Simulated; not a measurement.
Relaxed TiPbO₃ (tetragonal-perovskite type, space group P4mm):

```
CELL_PARAMETERS angstrom
      7.67810     0.00000     0.00000
      3.83905     3.83905     0.00000
      0.00000     0.00000     4.78148
ATOMIC_POSITIONS crystal
  Ti 0.00000 0.50000 0.48107
  Ti 0.50000 0.50000 0.48107
  Pb 0.00000 0.00000 0.04008
  Pb 0.50000 0.00000 0.04008
  O  0.00000 0.50000 0.84497
  O  0.50000 0.50000 0.84497
  O  0.25000 0.00000 0.36994
  O  0.75000 0.00000 0.36994
  O  0.75000 0.50000 0.36994
  O  0.25000 0.50000 0.36994
```

A phonon eigenvector at M = (0.5, 0.5, 0.0) is frozen into this cell: atom i moves by Q times the vector below, so Q is the largest atomic displacement, in Å. The cell is held. (q is in reciprocal vectors of the primitive cell; the cell shown is doubled to hold the pattern.)

```csv
atom,x,y,z
Ti1,0.000,0.000,0.956
Ti2,0.000,0.000,-0.956
O5,0.000,0.000,1.000
O6,0.000,0.000,-1.000
O7,0.000,0.208,0.000
O8,0.000,-0.208,0.000
O9,0.208,0.000,0.000
O10,-0.208,0.000,0.000
```

Atoms not listed stay in place.

The numbers are results of PBE (plane waves to 420 eV, PAW, scalar-relativistic), not measurements. k mesh 9×9×7 (Γ-centred), Fermi-Dirac smearing 0.05 eV. E stands for the smeared free energy. Spin-orbit coupling is left out, though Pb is heavy. TiPbO3 is run without spin polarisation. TiPbO3 was relaxed with its symmetry unable to fall. The zero of ΔE is the undisplaced structure.

```csv
Q (Å),ΔE (eV/cell)
-0.100,0.1419
-0.067,0.0631
-0.033,0.0158
0.000,0.0000
0.033,0.0158
0.067,0.0631
0.100,0.1419
```

Q: Which DFPT wavenumber at M = (0.5, 0.5, 0.0) belongs to this mode?
A. 686 cm⁻¹
B. 477 cm⁻¹
C. 363 cm⁻¹
D. 251 cm⁻¹

A: D, 251 cm⁻¹. The curvature of the scan gives 251 cm⁻¹

(A displaced cell: forces are minus the slopes of the energy, force constants its curvatures, and phonons follow from these.)
